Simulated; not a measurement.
## CmCl3 (ReO3-type structure)

Level of theory: DFT, PBE with spin–orbit coupling, two-component spinors; plane waves to 420 eV with PAW datasets, 4×4×2 k-mesh, Gaussian smearing of 0.05 eV. The datasets are the program's generated set soft_2.

```xyz
8
Lattice="5.4223 0.0000 5.4223 0.0000 5.4223 5.4223 0.0000 0.0000 10.8445" Properties=species:S:1:pos:R:3 pbc="T T T"
Cm    0.0000    0.0000    0.0000
Cl    2.7111    0.0000   10.8445
Cl    0.0000    0.0000    2.7111
Cl    0.0000    2.7111   10.8445
Cm    0.0000    0.0000    5.4223
Cl    2.7111    0.0000    5.4223
Cl    0.0000    0.0000    8.1334
Cl    0.0000    2.7111    5.4223
```

This is a trial structure; measured cells of the compound in the Crystallography Open Database are in space group P63/m. The ideal cubic cell shuts out tilts of the octahedra, which such structures often take.

Starting moments (μB, in the order of the atoms): 7.0, 0.0, 0.0, 0.0, -7.0, 0.0, 0.0, 0.0. Spin axis [100].

The run ends antiferromagnetic, with site spin moments Cm 5.86, -5.86 μB.

The pressure at this geometry is -0.2 GPa.

Q: Which orbitals make up the states within about 0.6 eV of each band edge?

A: Valence edge: Cm 5f 65 %, Cl 3p 33 %. Conduction edge: Cm 5f 97 %. Shares are among the projected shells; the gap is 2.32 eV.

Density of states (tetrahedra, averaged over 0.5 eV; states/eV per cell of 8 atoms; energy in eV from the Fermi level; projections on Löwdin-orthogonalised atomic orbitals, summed over sites):

| E | total | Cl 3p | Cm 5f j=7/2 | Cm 5f j=5/2 | Cm 6d | Cm 7s |
| --- | --- | --- | --- | --- | --- | --- |
| -5.10 | 0.9 | 0.7 | 0.0 | 0.0 | 0.0 | 0.2 |
| -4.60 | 5.2 | 4.0 | 0.1 | 0.0 | 0.4 | 0.6 |
| -4.10 | 9.1 | 6.8 | 0.3 | 0.5 | 1.1 | 0.2 |
| -3.60 | 9.0 | 6.2 | 0.4 | 1.2 | 0.8 | 0.0 |
| -3.10 | 21.9 | 14.9 | 1.3 | 3.7 | 1.7 | 0.0 |
| -2.60 | 19.2 | 13.0 | 2.1 | 3.3 | 0.7 | 0.0 |
| -2.10 | 18.6 | 13.1 | 1.7 | 3.5 | 0.2 | 0.0 |
| -1.60 | 12.1 | 4.5 | 4.1 | 3.3 | 0.1 | 0.0 |
| -1.10 | 4.0 | 0.9 | 3.0 | 0.0 | 0.0 | 0.0 |
| -0.60 | 0.0 | 0.0 | 0.0 | 0.0 | 0.0 | 0.0 |
| -0.10 | 0.0 | 0.0 | 0.0 | 0.0 | 0.0 | 0.0 |
| 0.40 | 0.0 | 0.0 | 0.0 | 0.0 | 0.0 | 0.0 |
| 0.90 | 0.0 | 0.0 | 0.0 | 0.0 | 0.0 | 0.0 |
| 1.40 | 12.0 | 0.2 | 5.4 | 6.2 | 0.1 | 0.0 |
| 1.90 | 12.0 | 0.3 | 9.4 | 2.0 | 0.1 | 0.0 |
| 2.40 | 4.0 | 0.1 | 3.7 | 0.0 | 0.1 | 0.0 |
| 2.90 | 1.7 | 0.1 | 0.0 | 0.0 | 1.5 | 0.0 |
| 3.40 | 6.9 | 0.7 | 0.1 | 0.0 | 5.6 | 0.0 |
| 3.90 | 3.7 | 0.4 | 0.0 | 0.0 | 2.8 | 0.2 |
| 4.40 | 5.3 | 0.3 | 0.0 | 0.0 | 2.9 | 1.1 |

Formal charges Cm³⁺, Cl⁻ leave Cm³⁺ with an open 5f⁷ shell. A part-filled shell gives a gap only if something splits it: here on each such atom exchange fills one spin channel and leaves the other empty, so the half-filled shell acts almost as a closed one, and the gap is 2.32 eV.

Without a U the empty f levels lie too low, so this edge is partly the functional's doing; with a U it could pass to the Cm d band and the gap widen.

Of the 7.18 f electrons on Cm, 3.91 have j = 5/2 and 3.28 have j = 7/2, a share of 54 % in j = 5/2. Without spin–orbit coupling the share would be 6/14 = 43 %, in the jj limit 84 %, so the shell stands 28 % of the way to jj coupling; exchange, which aligns spins across both levels, holds it back.

Hund's first rule gives Cm³⁺ with 7 f electrons 7 unpaired spins, a spin moment of 7 μB; the run has 5.86 μB on Cm (Gaussian weights of 0.5 Å) and 7.18 f electrons on orthogonalised orbitals. The shortfall comes from mixing of f with neighbours' states, from spin–orbit coupling, which mixes the spin channels, and from the narrow weights.

Semilocal functionals without a U place occupied f levels too high and empty ones too low, so gaps that touch them come out too small. Site moments are of spin, integrated over Gaussian weights of 0.5 Å, which gives about a tenth less on f atoms than spheres do.

A lower state of the open shells can't be excluded.

On the Cm 5f shell the spin moment is 6.48 μB and the orbital moment 0.19 μB, parallel to it, 6.67 μB net (projected on atomic orbitals, along the moments' axis).
